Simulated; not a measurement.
# Two inputs for MgV₂PbO₂F₈

This input was run with an electronic-structure code:

```yaml
crystal:
  lattice:
    - [5.1622255457, 0.0, 0.0]
    - [-0.0646758397, 5.8181407643, 0.0]
    - [-1.9435376991, -1.8269893829, 6.7220412959]
  atoms:
    - { symbol: Mg, position: [0.73511, 0.12913, 0.422103] }
    - { symbol: V, position: [0.377675, 0.360344, 0.761841], spin: 1.0 }
    - { symbol: V, position: [0.629501, 0.641099, 0.244915], spin: 1.0 }
    - { symbol: Pb, position: [0.995388, 0.946564, 0.949115] }
    - { symbol: O, position: [0.471249, 0.30597, 0.55385] }
    - { symbol: O, position: [0.627638, 0.76316, 0.47601] }
    - { symbol: F, position: [0.530539, 0.101596, 0.860967] }
    - { symbol: F, position: [0.444944, 0.927878, 0.174444] }
    - { symbol: F, position: [0.025281, 0.172864, 0.67521] }
    - { symbol: F, position: [0.942563, 0.87378, 0.280937] }
    - { symbol: F, position: [0.164135, 0.628353, 0.752222] }
    - { symbol: F, position: [0.819328, 0.359822, 0.284849] }
    - { symbol: F, position: [0.688242, 0.579281, 0.949338] }
    - { symbol: F, position: [0.310907, 0.43635, 0.072531] }
magnetization:
  spin_polarized: true
kpoints:
  mp_grid: { grid: [5, 4, 4] }
scf:
  occupations: { method: fermi_dirac, width: 0.02 }
hamiltonian:
  xc: pbe
  pseudopotentials: { kind: paw }
  hubbard: { sites: [{ species: V, l: d, u_eff: 3.0 }], double_counting: amf }
output:
  forces: true
  stress: true
  populations: true
  efg:
    quadrupole_moments_barn: { Mg: 0.1994, V: -0.052, O: -0.02558 }
    contact_densities: true
  write_density: true
  write_potential: true
  elf: true
  volumetric_format: npy
basis:
  ecutrho_ratio: 9
```

It converged. Of its output the block on the nuclei alone is shown, without the SCF iterations, energies, forces and stress (one atom of each set):

```
--- PAW observables at the nuclei: V_zz in 10²¹ V/m², potentials from the cell's mean, atoms counted from 1 ---
  atom   1  Mg V_zz =    +0.815898   η = 0.7513   by run symmetry: allowed   C_q = +3.9338 MHz
            electrostatic potential = -1100.150528 V   contact ρ = 7795.421218 e/Å³   contact ρ_s (e/Å³): all electrons +0.007512, valence +0.007800
  atom   2  V  V_zz =    +5.584506   η = 0.9222   by run symmetry: allowed   C_q = -7.0217 MHz
            electrostatic potential = -2684.825635 V   contact ρ = 66007.683171 e/Å³   contact ρ_s (e/Å³): all electrons -1.075145, valence +0.427992
  atom   3  V  V_zz =    +2.986295   η = 0.7981   by run symmetry: allowed   C_q = -3.7548 MHz
            electrostatic potential = -2684.899520 V   contact ρ = 66005.974038 e/Å³   contact ρ_s (e/Å³): all electrons -1.110577, valence +0.380898
  atom   4  Pb V_zz =   -15.141386   η = 0.6860   by run symmetry: allowed
            electrostatic potential = -17472.406386 V   contact ρ = 16532918.761671 e/Å³   contact ρ_s (e/Å³): all electrons +0.402491, valence +0.421746
  atom   5  O  V_zz =    -1.003946   η = 0.8685   by run symmetry: allowed   C_q = +0.6210 MHz
            electrostatic potential = -619.654018 V   contact ρ = 2159.668587 e/Å³   contact ρ_s (e/Å³): all electrons +0.035183, valence +0.046521
  atom   6  O  V_zz =    -1.545348   η = 0.9464   by run symmetry: allowed   C_q = +0.9558 MHz
            electrostatic potential = -619.788653 V   contact ρ = 2161.261919 e/Å³   contact ρ_s (e/Å³): all electrons +0.037296, valence +0.053671
  atom   7  F  V_zz =    +9.232980   η = 0.4255   by run symmetry: allowed
            electrostatic potential = -736.691109 V   contact ρ = 3128.038476 e/Å³   contact ρ_s (e/Å³): all electrons +0.045891, valence +0.100164
  atom   8  F  V_zz =    -7.792335   η = 0.8386   by run symmetry: allowed
            electrostatic potential = -736.259470 V   contact ρ = 3127.289641 e/Å³   contact ρ_s (e/Å³): all electrons +0.033998, valence +0.056201
  atom   9  F  V_zz =    -7.494080   η = 0.9442   by run symmetry: allowed
            electrostatic potential = -735.852324 V   contact ρ = 3126.862008 e/Å³   contact ρ_s (e/Å³): all electrons +0.027595, valence +0.052457
  atom  10  F  V_zz =    +6.917985   η = 0.6467   by run symmetry: allowed
            electrostatic potential = -736.296256 V   contact ρ = 3127.510883 e/Å³   contact ρ_s (e/Å³): all electrons +0.034045, valence +0.069430
  atom  11  F  V_zz =   +10.280125   η = 0.3870   by run symmetry: allowed
            electrostatic potential = -736.483533 V   contact ρ = 3127.903979 e/Å³   contact ρ_s (e/Å³): all electrons +0.038709, valence +0.083500
  atom  12  F  V_zz =    +8.308228   η = 0.5154   by run symmetry: allowed
            electrostatic potential = -736.246332 V   contact ρ = 3126.711148 e/Å³   contact ρ_s (e/Å³): all electrons +0.044155, valence +0.089002
  atom  13  F  V_zz =    -7.319385   η = 0.7768   by run symmetry: allowed
            electrostatic potential = -735.903045 V   contact ρ = 3127.515764 e/Å³   contact ρ_s (e/Å³): all electrons +0.044777, valence +0.078023
  atom  14  F  V_zz =    +7.334311   η = 0.9582   by run symmetry: allowed
            electrostatic potential = -736.272039 V   contact ρ = 3127.720841 e/Å³   contact ρ_s (e/Å³): all electrons +0.056337, valence +0.096092
```

Q: Can these gradients be trusted, and how do they compare with a run on standard settings?

A: As results of these settings, within the limits told below. Against the standard input the change is `hamiltonian.hubbard`: not typed → {sites: [{species: V, l: d, u_eff: 3.0}], double_counting: amf}; `basis.ecutrho_ratio`: not typed → 9. A site carries the number of its first atom; V_zz in 10²¹ V/m².

```
site  atom  V_zz standard  η standard  V_zz here  η here
  Mg     1           0.82        0.74       0.82    0.75
  V2     2           5.69        0.88       5.58    0.92
  V3     3           2.99        0.73       2.99    0.80
  Pb     4         -15.17        0.67     -15.14    0.69
  O5     5           1.30        0.28      -1.00    0.87
  O6     6          -2.23        0.66      -1.55    0.95
  F7     7           9.21        0.42       9.23    0.43
 F10    10           7.04        0.62       6.92    0.65
 F11    11          10.27        0.37      10.28    0.39
 F12    12           8.35        0.50       8.31    0.52
 F13    13          -7.20        0.82      -7.32    0.78
 F14    14           7.38        0.91       7.33    0.96
```

The largest change of V_zz along a kept axis is on O6, from -2.23 to -1.55. In per cent, |V_zz| changes by 0 on Mg, -2 to 0 on V, 0 on Pb, -31 on O, -2 to +2 on F (all sites that start above 0.5, bar those whose gradient vanishes or changes sign or whose main axis turns by over 40°). Where |V_zz| stays above 0.1 and the axes keep their order, η moves most on O6, from 0.66 to 0.95. On O5 the largest principal value lies along another axis in the second run, so the two V_zz can't be compared directly. The table leaves out 2 of the 14 sites, with |V_zz| up to 7.83; their tensors move by 0.12 at most along any direction. The statements above cover all sites. The absolute magnetisation of the cell goes from 2.5 to 2.1 μB. SCF iterations: 27 and 22.

On the reference run: The largest force is 1.5 eV/Å, so the atoms aren't at the calculated equilibrium and relaxing them would move these values. The program didn't check the stability of this electronic state in full, so a lower one may lie near. Spin–orbit coupling is left out, which by the program's warning shifts gradients at and beside heavy atoms such as Pb by some per cent, and by up to a factor of two. With a gap of 1.0 eV on this mesh, small gradients can still move by 0.1 × 10²¹ V/m² or more as the k-mesh gets denser. All moments are parallel here, as the start or the cell imposes; many such compounds order antiparallel, where fields and spin densities carried over to other atoms largely cancel. The magnetic order is the one that the run reached from its start moments, not necessarily the measured one.

Timing: of two timed runs behind this (inputs of 14 atoms), the shorter needed 11 min of wall time and the longer 15 min, on one thread of Arm Neoverse N1. Launch command: `dft run input.yaml --threads 1 --pin off --max-ram 3072MiB --backend cpu --events-out ev --progress --plain --runs-dir out`. The hosts were shared, and the program was a development build.
